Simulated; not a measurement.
**Property card for InP**

InP:
```yaml
crystal:
  lattice:
    - [4.15257, 0.00000, 0.00000]
    - [-2.07628, 3.59623, 0.00000]
    - [0.00000, 0.00000, 13.59703]
  atoms:
    - { symbol: In, position: [0.66667, 0.33333, 0.00000] }
    - { symbol: P, position: [0.66667, 0.33333, 0.18771] }
    - { symbol: In, position: [0.00000, 0.00000, 0.25012] }
    - { symbol: P, position: [0.00000, 0.00000, 0.43717] }
    - { symbol: In, position: [0.33333, 0.66667, 0.50000] }
    - { symbol: P, position: [0.33333, 0.66667, 0.68771] }
    - { symbol: In, position: [0.00000, 0.00000, 0.75012] }
    - { symbol: P, position: [0.00000, 0.00000, 0.93717] }
```

Space group P6_3mc (No. 186); conventional cell a = b = 4.153 Å, c = 13.597 Å, α = β = 90.00°, γ = 120.00°.

Method: PBEsol (plane waves, PAW). The cell and atoms are relaxed at this level. Other levels are named where they apply.

**Cell and energy**

- Volume per atom: 25.38 Å³
- Density: 4.77 g/cm³
- Formation energy from the elements (no fitted shifts): -0.21 eV/atom

**Electronic structure**

- Band gap: 0.60 eV (direct)
- Valence-band maximum: at Γ
- Conduction-band minimum: at Γ
- Electron effective mass: 0.049 mₑ (isotropic)
- Electron effective mass with spin–orbit coupling: 0.049 mₑ (isotropic)
- Hole effective mass, band 1 of 2 at the edge: 1.1 along x, 0.99 along z (mₑ)
- Hole effective mass, band 2 of 2 at the edge: 0.048 along x, 0.99 along z (mₑ)
- Hole effective mass with spin–orbit coupling: 0.092, 0.092, 1.0 mₑ (principal values)
- HSE06 gap on the PBEsol cell: 1.48 eV
- Gap with spin–orbit coupling: 0.57 eV

**Mechanics**

* **Bulk modulus (Birch–Murnaghan fit)**: 66.6 GPa
* **Pressure derivative B′**: 4.6
* **Elastic constants (relaxed ions, GPa)**: C11 = 113, C12 = 49.0, C13 = 37.3, C33 = 127, C44 = 27.2
* **Mechanical stability**: stable (all eigenvalues of C positive)
* **Hill bulk and shear moduli**: 66.7 and 32.1 GPa
* **Young's modulus**: 82.9 GPa
* **Poisson's ratio**: 0.29
* **Debye temperature from the elastic constants**: 293 K
* **Piezoelectric stress constants (proper, relaxed ions, C/m²)**: e31 = e32 = -0.04

**Dielectric response**

- Electronic dielectric constant ε∞ (DFPT) = 11.2 (xx = yy), 11.2 (zz)
- Born charges (a third of the trace) = In +2.47 to +2.48, P -2.48 to -2.47 e

**Phonons**

- Highest zone-centre frequency (without LO–TO term): 331 cm⁻¹
- Zone-centre stability: no imaginary mode at Γ

The start of the workflow was typed in or built on a structure type; the Crystallography Open Database copy checked does not list it. It is not the phase usual at ambient conditions (space group No. 216). The cell was relaxed with PBEsol under the symmetry of its start. Signs of piezoelectric constants follow the polarity of the cell as given. The references are the lowest solids computed at this level, not always the standard phases. Scalar-relativistic: spin–orbit coupling is off unless named, which matters more the heavier the elements.

Potentials: the earlier of the program's two PAW sets. The files were generated under PBE; for other functionals the program regenerates the frozen cores, and for LDA and PBEsol the local potential too.
